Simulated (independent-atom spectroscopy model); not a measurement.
# Electron backscattering and penetration of Ta₂Ni

Material: Ta₂Ni, density 14.84 g/cm³ (from a cell in the Crystallography Open Database). Monte Carlo simulation with 6000 electron tracks, free-atom Dirac elastic cross sections and the Joy-Luo stopping power; no straggling, secondaries or channelling.

Beam tilt 60° from the normal.

```
beam (keV)  backscatter coefficient  mean exit energy / beam energy  depth holding 99 % of tracks (nm)  median deposition depth (nm)  radius holding 90 % of exits (nm)
         2                     0.56                            0.75                                 22                           4.5                                 12
        25                     0.62                            0.83                                830                           230                                470
        50                     0.62                            0.84                               2600                           710                               1400
```

Run: 1.5 s of CPU time on 1 thread of Intel(R) Xeon(R) Processor @ 2.60GHz (shared host), peak memory 0.87 GiB.
